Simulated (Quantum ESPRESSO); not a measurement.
```
Ca2Br3I
1.0
    7.02735    -0.19699     0.00000
   -0.19699     7.02735     0.00000
    0.00000     0.00000     4.46319
Ca I Br
2 1 3
Direct
  0.01429   0.98571   0.00000
  0.48984   0.51016   0.50000
  0.80088   0.19912   0.50000
  0.19939   0.80061   0.50000
  0.30253   0.30693   0.00000
  0.69307   0.69747   0.00000
```
The cell was made here from a computed Materials Project entry: one of 4 Br replaced by I, cell and atoms relaxed (PBE without dispersion, pw.x of a modified build of Quantum ESPRESSO, symmetry kept). The parent is CaBr2 in P4₂/mnm; whether this form has been observed was not checked. The swapped cell is a model, not a known phase. Stability against distortions was not tested.

A lattice sum over point charges, one formal value an element (Ca +2, Br -1, I -1), with no Sternheimer factor, costs far less than a self-consistent run. Taken along the main axis of each site's self-consistent tensor, it gives:

```tsv
site	V along that axis, point charges (a.u.)
Ca1 (atom 1)	0.004
Ca2 (atom 2)	-0.001
Br1 (atom 4)	-0.030
Br2 (atoms 5, 6)	-0.030
```

Question: How do the values of the PAW reconstruction of the field gradient on a scalar-relativistic PBE ground state (Quantum ESPRESSO, JTH datasets) compare?

Answer: 
```csv
site,"Vzz, PAW (a.u.)",PAW over point charges
Ca1,-0.041,-11
Ca2,-0.117,–
Br1,-1.289,44
Br2,-1.284,43
```
Along that axis the sign differs on Ca1.  Cores are frozen. Against all-electron runs on small test molecules, this scheme's |Vzz| missed by −5 % on Br. Ca, I had no test against all-electron runs. Spin–orbit coupling is left out, a limit on I.
